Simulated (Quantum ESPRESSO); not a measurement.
MgZn$_{3}$S$_{4}$, space group P-43m (No. 215):

```
CELL_PARAMETERS angstrom
      5.45480     0.00000     0.00000
      0.00000     5.45480     0.00000
      0.00000     0.00000     5.45480
ATOMIC_POSITIONS crystal
  Mg 0.50000 0.50000 0.50000
  Zn 0.00000 0.00000 0.50000
  Zn 0.50000 0.00000 0.00000
  Zn 0.00000 0.50000 0.00000
  S  0.75633 0.75633 0.24367
  S  0.75633 0.24367 0.75633
  S  0.24367 0.24367 0.24367
  S  0.24367 0.75633 0.75633
```
The cell comes from the Materials Project (a computed structure). It is MgZn3S4 in P-43m; whether this form has been observed was not checked. Stability against distortions was not tested.

| site | Wyckoff letter | site symmetry |
|---|---|---|
| Mg | b | -43m |
| Zn | d | -42m |
| S | e | 3m |

Cores are frozen. Against all-electron runs on small test molecules, this scheme's |Vzz| missed by +4 % on Zn, −3 % on S.

### Question
Where does symmetry force the field gradient to vanish or to be axial, and what does PBE PAW (JTH datasets; density from pw.x of a modified build of Quantum ESPRESSO, gradients reconstructed from it by a script) give?

### Answer
```
site                                by symmetry  Vzz (a.u.)   η_Q
----  -----------------------------------------  ----------  ----
Mg                        vanishes (cubic site)           0     –
Zn    axial, η = 0 (an axis of order 3 or more)      -0.084  0.00
S     axial, η = 0 (an axis of order 3 or more)      -0.489  0.00
```
